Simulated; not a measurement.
The runs began from a structure in Materials Project; this end point is another cell, not compared with measured phases.

One stationary structure of TiCo. The numbers are results of PBEsol (plane waves to 420 eV, PAW, scalar-relativistic), not measurements.

```
CELL_PARAMETERS angstrom
      3.00388     0.00000     0.00000
      0.00000     3.00388     0.00000
      0.00000     0.00000     5.77038
ATOMIC_POSITIONS crystal
  Co 0.50000 0.00000 0.63048
  Ti 0.50000 0.00000 0.15794
  Ti 0.00000 0.50000 0.84206
  Co 0.00000 0.50000 0.36952
```

**Question.** Find the space group and the Wyckoff positions (tolerance 0.01 Å).

**Answer.** Space group P4/nmm, origin choice 1 (No. 129); a = b = 3.0039 Å, c = 5.7704 Å, α = β = γ = 90.00°

| atom | site | symmetry | x | y | z |
|---|---|---|---|---|---|
| Co | 2c | 4mm | 0.0000 | 0.5000 | 0.3695 |
| Ti | 2c | 4mm | 0.5000 | 0.0000 | 0.1579 |

This is the AFLOW prototype AB_tP4_129_c_c (B11, as in TiCu).

**Question.** Give the shortest distances between elements (the closest pairs, up to four, under 3.6 Å).

**Answer.** Co–Ti 2.45 Å; Co–Co 2.60 Å; Ti–Ti 2.80 Å.

```json
{
  "volume_per_atom": "13.02 Å³",
  "density": "6.81 g/cm³",
  "band_gap": "zero (metallic)",
  "Density of states at the Fermi level": "about 1.0 states/eV/atom (0.05 eV Fermi–Dirac broadening, 15×15×8 k-mesh)",
  "magnetic_moment": "net 0.50 μB/atom, ferromagnetic"
}
```

Spin state reached: ferromagnetic (net 0.50 μB/atom), from parallel starting moments; other spin orders were not run from this start.

The run could not lose the symmetry of its start.

It was reached from a disturbed copy of a Pm-3m (No. 221) cell (CsCl type), against which it lies +0.25 eV/atom.
